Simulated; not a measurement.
The slice is one period of a {110} plane through atoms; its size isn't given.

These are r2SCAN (plane waves to 500 eV, PAW, scalar-relativistic) values and carry that method's errors. These are valence fields of a PAW run, semicore shells included where kept as valence: close to a nucleus they are smooth pseudo fields.

```
|9988662200000000000000226688|
|7766441100000000000000114466|
|3322110000000000000000001122|
|1111000000000000000000000011|
|1111111100000000000000111111|
|2222221111000000000011112222|
|3333332211110000001111223333|
|5544443322110000001122334444|
|6655443322110000001122334455|
|7766553322110000001122335566|
|6655443322110000001122334455|
|5544443322110000001122334444|
|3333332211110000001111223333|
|2222221111000000000011112222|
|1111111100000000000000111111|
|1111000000000000000000000011|
|3322110000000000000000001122|
|7766441100000000000000114466|
|9988662200000000000000226688|
|9999773300000000000000337799|
```
Scale: ten equal steps from -1.33 (start of '0') to 0.98 (end of '9'), in the order '0123456789'. Values: log₁₀ of the valence density in e/Å³. The map has 14 points along u (two characters each, u = 0 at the left) and 20 along v (v = 0 in the bottom row). The scale is logarithmic, as a density can span decades between atoms and voids.

```
|xxxx##                  ##xx|
|%%##::                  ::##|
|..                          |
|                            |
|------::..          ..::----|
|@@@@%%##==..      ..==##%%@@|
|@@@@@@@@##--..  ..--##@@@@@@|
|@@@@@@@@%%++..  ..++%%@@@@@@|
|xxxx@@@@@@**..  ..**@@@@@@xx|
|xxxx@@@@@@**::  ::**@@@@@@xx|
|xxxx@@@@@@**..  ..**@@@@@@xx|
|@@@@@@@@%%++..  ..++%%@@@@@@|
|@@@@@@@@##--..  ..--##@@@@@@|
|@@@@%%##==..      ..==##%%@@|
|------::..          ..::----|
|                            |
|..                          |
|%%##::                  ::##|
|xxxx##                  ##xx|
|xxxx%%..              ..%%xx|
```
Scale: ten equal steps from 0.01 (start of ' ') to 1.00 (end of '@'), in the order ' .:-=+*#%@'. Values: electron localisation function (ELF). The map has 14 points along u (two characters each, u = 0 at the left) and 20 along v (v = 0 in the bottom row). Points within 0.4 Å of a nucleus are blanked (x), as the pseudised field means little there.

### Question
Which relaxed crystal do these maps come from?
(A) NaH (rock salt)
(B) LiH (rock salt)
(C) hypothetical BeTe (rock salt)
(D) ZrC (rock salt)

### Answer
B, LiH (rock salt). Atoms on the slice: Li at (0.00, 0.00); H at (0.00, 0.50)

All were relaxed with their symmetry unable to fall. BeTe was placed on the rocksalt prototype; in this space group it isn't among the measured cells at hand, so it is a hypothetical phase, unless it forms under other conditions; the measured ambient cells at hand have space group No. 216. Spin-orbit coupling is left out. ZrC is run without spin polarisation.
